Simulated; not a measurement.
CoCl2:
```xyz
3
Lattice="1.7143 0.9897 6.1869 -1.7143 0.9897 6.1869 0.0000 -1.9795 6.1869" Properties=species:S:1:pos:R:3 pbc="T T T"
Co     0.0000     0.0000     0.0000
Cl     0.0000     0.0000    13.7049
Cl     0.0000     0.0000     4.8557
```
The run is spin-polarised; directions of the spins, atom by atom: ↑ 0 0.

This is the PBEsol-relaxed structure.

### Question
All from PBEsol (plane waves, PAW), unless another level is named. Give the electronic character.

### Answer
metallic (no gap).

### Question
And the density of states at the Fermi level?

### Answer
1.4 states/eV per atom (mean over ±0.08 eV).

### Question
Give the formation energy from the elements (no fitted shifts).

### Answer
-0.52 eV/atom.

Space group R-3m. The workflow started from a Materials Project entry (that database holds measured and hypothetical structures alike); the Crystallography Open Database files this formula in space group No. 166, but the cells were not matched. Whether it is the stable phase at ambient conditions was not checked. Symmetry was held in the PBEsol relaxation; whether a distortion lowers the energy is not shown. Magnetic state: ferromagnetic, chosen from 4 collinear starts compared on coarse meshes (ties went to the first, and starts can fall back to one state), not a proven ground state. No Hubbard U is applied. A crystal of weakly bound layers computed without a dispersion correction: the cell and the soft elastic constants depend strongly on that. The compound may be a true metal, but semilocal functionals without U, or a wrong spin order, can also close a gap. The references are the lowest solids computed at this level, not always the standard phases (solids in place of the gases).

Potentials: the earlier of the program's two PAW sets. The files were generated under PBE; for other functionals the program regenerates the frozen cores, and for LDA and PBEsol the local potential too.
